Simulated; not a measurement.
**Self-consistent states of CoC$_{2}$S$_{2}$N$_{2}$ from different starts**

CoC$_{2}$S$_{2}$N$_{2}$ is taken in the coordinates of a database entry, unrelaxed (space group C2/m), 7 atoms in the cell. Forces or pressure are large there, so the entry is far from the computed equilibrium and may be faulty or of a sample under other conditions, or the chosen U doesn't suit it. Source: COD entry 4330304; it may be a high-temperature, high-pressure or metastable form.

```yaml
crystal:
  lattice:
    - [5.29795, -1.86252, 0.00000]
    - [5.29795, 1.86252, 0.00000]
    - [-1.68529, 0.00000, 5.93119]
  atoms:
    - { symbol: Co, position: [0.00000, 0.00000, 0.00000] }
    - { symbol: C, position: [0.76443, 0.76443, 0.21862] }
    - { symbol: C, position: [0.23557, 0.23557, 0.78138] }
    - { symbol: N, position: [0.86195, 0.86195, 0.17294] }
    - { symbol: N, position: [0.13805, 0.13805, 0.82706] }
    - { symbol: S, position: [0.61852, 0.61852, 0.26806] }
    - { symbol: S, position: [0.38148, 0.38148, 0.73194] }
```

Site labels below count the atoms in this order, from 1.

Computed with DFT, PBE+U, PAW, plane waves, scalar-relativistic in a development build ahead of 0.2.0.

| Item | Value |
| --- | --- |
| Hubbard term (Dudarev form) | U − J = 3.32 eV on Co d, on Löwdin-orthonormalised all-electron atomic orbitals |
| Plane-wave cutoff | 420 eV |
| k-point mesh | 6×6×4 (Γ-centred) |
| Occupations | Gaussian smearing, 0.03 eV |
| Valence electrons | 47 |

The total moment includes the space between the atomic spheres.

A static U favours moments and orbital order; the result depends on U and need not be the measured state. With one magnetic atom in the cell its copies can only be parallel; orders in a larger cell may lie lower.

Command:
```sh
dft run input.yaml --threads 2 --pin off --max-ram 5120MiB --backend cpu --events-out ev --progress --plain --runs-dir out
```

Machine: 2 threads of Arm Neoverse V2, on a shared host.

In a plain SCF nothing is tried after convergence. By default the program goes on after convergence only on a hint of a lower state. The standard search may start further SCF runs from other orders; the lowest state can still be missed. With a search on, the program may also reshape the start on open shells. Ends within 0.2 meV/atom and 0.1 μB count as one state.

```tsv
start	iterations	wall time (s)	final moments of Co1 (μB)	total (μB)	gap (eV)	pressure (GPa)	F − F(lowest) (meV/atom)
usual moment, plain SCF [Co1 3.00 μB]	24	25	2.44	3.00	1.60	4.5	0.0
the moments in brackets, symmetry off, plain SCF [Co1 3.00 μB]	24	69	2.44	3.00	1.60	4.5	0.0
whole orbital fillings typed, random choice 3 of orbitals (Co1 5 up 2 down), symmetry off, plain SCF [spin density started apart from these, at Co1 3.00 μB]	69	290	2.44	3.00	1.60	4.5	0.0
usual moment times 0.65, plain SCF [Co1 1.95 μB]	25	29	2.44	3.00	1.60	4.5	0.0
the moments in brackets, symmetry off, default search [Co1 3.00 μB]	25	65	2.44	3.00	1.60	4.5	0.0
usual moment, default search for lower states [Co1 3.00 μB]	29	72	2.44	3.00	1.60	4.5	0.0
the moments in brackets, standard search for lower states [Co1 3.00 μB]	29	71	2.44	3.00	1.60	4.5	0.0
whole orbital fillings typed, random choice 2 of orbitals (Co1 5 up 1 down), symmetry off, plain SCF [spin density started apart from these, at Co1 3.00 μB]	32	83	2.44	3.00	1.60	4.5	0.0
whole orbital fillings typed, random choice 1 of orbitals (Co1 5 up 2 down), symmetry off, plain SCF [spin density started apart from these, at Co1 3.00 μB]	38	99	2.45	3.00	1.37	4.6	6.3
spin on, no moments given (the program may seed its own), plain SCF	33	28	2.41	3.00	1.44	4.3	20.4
usual moment scaled by 0.1, plain SCF [Co1 0.30 μB]	37	35	0.92	1.00	0.29	0.3	67.3
no spin polarisation	18	10	0.00	0.00	none	-0.7	180
```

The 12 converged runs end in 5 distinct states. The lowest is spin-polarised, site moments Co1 2.44 μB, total 3.00 μB per cell, a gap of 1.60 eV on the k-mesh; it was reached by 8 starts. Switching spin polarisation off costs 180 meV/atom. The same kind of order also converges up to 67.3 meV/atom too high (spin-polarised, site moments Co1 0.92 μB, total 1.00 μB per cell, a gap of 0.29 eV on the k-mesh), so convergence alone doesn't show that a state is the lowest. These are lowest states among those tried, not proven ground states. The order of the states may change once the cell relaxes.
